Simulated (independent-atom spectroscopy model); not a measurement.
**X-ray reflectivity of Cr / Ta / IrO₂ / Be / Al₂O₃**

Model calculation of the specular X-ray reflectivity by Parratt recursion with Névot-Croce roughness and Henke factors; no beam divergence or background; θ is the grazing angle of incidence, not 2θ. Photon energy 6930.3 eV; layers from the top.

```
layer  density (g/cm³)  thickness (nm)  roughness of its top (nm)
   Cr             6.85            7.73                       0.96
   Ta            15.83            18.2                       0.56
 IrO₂            10.29            2.81                       0.38
   Be             1.64            12.4                       0.31
Al₂O₃             3.95       substrate                        0.7
```

```
θ (°)  log₁₀ R
 0.08    -0.02
 0.11    -0.03
 0.14    -0.04
 0.17    -0.05
  0.2    -0.06
 0.23    -0.08
 0.26    -0.09
 0.29    -0.11
 0.32    -0.12
 0.35    -0.15
 0.38    -0.18
 0.41    -0.22
 0.44    -0.27
 0.47    -0.36
  0.5    -0.49
 0.53    -0.70
 0.56    -0.94
 0.59    -1.07
 0.62    -1.29
 0.65    -1.47
 0.68    -1.23
 0.71    -1.26
 0.74    -1.52
 0.77    -1.74
  0.8    -1.79
 0.83    -1.80
 0.86    -1.85
 0.89    -2.06
 0.92    -2.50
 0.95    -2.92
 0.98    -2.77
 1.01    -2.77
 1.04    -3.02
 1.07    -3.40
  1.1    -4.00
 1.13    -4.57
 1.16    -3.34
 1.19    -2.95
 1.22    -2.85
 1.25    -2.92
 1.28    -3.11
 1.31    -3.45
 1.34    -3.88
 1.37    -3.41
  1.4    -2.99
 1.43    -2.85
 1.46    -2.92
 1.49    -3.24
 1.52    -3.91
 1.55    -4.28
```

The reflectivity stays below one half from 0.47° on. Away from its ends the grid shows 4 minima deeper than 0.02 in log₁₀ R, and log₁₀ R is -4.3 at 1.55°.
